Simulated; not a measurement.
# PaSi in the FeB-type structure

The computed numbers are results of PBE, scalar-relativistic (collinear spin) in a plane-wave PAW code at 420 eV, 4×8×6 k-mesh, Gaussian smearing of 0.05 eV; PAW files: the program's generated set soft_2.

```
Pa Si
1.0
     7.59442    0.00000    0.00000
     0.00000    3.93025    0.00000
     0.00000    0.00000    5.71406
Pa Si
4 4
Direct
  0.82597 0.25000 0.12188
  0.32597 0.25000 0.37812
  0.17403 0.75000 0.87812
  0.67403 0.75000 0.62188
  0.95870 0.25000 0.62710
  0.45870 0.25000 0.87290
  0.04130 0.75000 0.37290
  0.54130 0.75000 0.12710
```

This is a trial structure made by placing the elements on a prototype's sites, so it needn't be the stable form.

Magnetic state: non-magnetic, site spin moments none.

The geometry was relaxed with PBE and stays fixed; the gap of the first row includes a band path, the others are on their meshes. A negative pressure means that the level wants a smaller cell.

```tsv
level	k-mesh	gap (eV)	P (GPa)	f electrons (Löwdin)	rough cost (core-min)
PBE	4×8×6	metal	0.0	1.55	–
```

(1) One more run on this cell gave a gap of zero (metallic), a pressure of -5.8 GPa. Which level was it?
A. r²SCAN (4×8×6, 500 eV)
B. LDA (4×8×6)
C. PBEsol (4×8×6)

(2) One more run on this cell gave a gap of zero (metallic), a pressure of -3.8 GPa. Which level was it?
A. PBEsol (4×8×6)
B. r²SCAN (4×8×6, 500 eV)
C. LDA (4×8×6)

Answers:

(1) B.

(2) A.

The levels offered and not asked for:
| level | k-mesh | gap (eV) | P (GPa) | f electrons (Löwdin) | rough cost (core-min) |
| --- | --- | --- | --- | --- | --- |
| r²SCAN | 4×8×6, 500 eV | metal | -0.5 | 1.48 | 8 |

**Reading the ladder.**

The pressures rise from LDA over PBEsol to PBE. The gradient terms favour an uneven density and so weaken the binding; PBEsol's are smaller than PBE's, and LDA has none.

No row holds spin–orbit coupling, which matters for elements this heavy.

The run wasn't fully tested for a lower electronic state.

Pressures are a third of the stress tensor's trace; costs are rough, on shared cores.
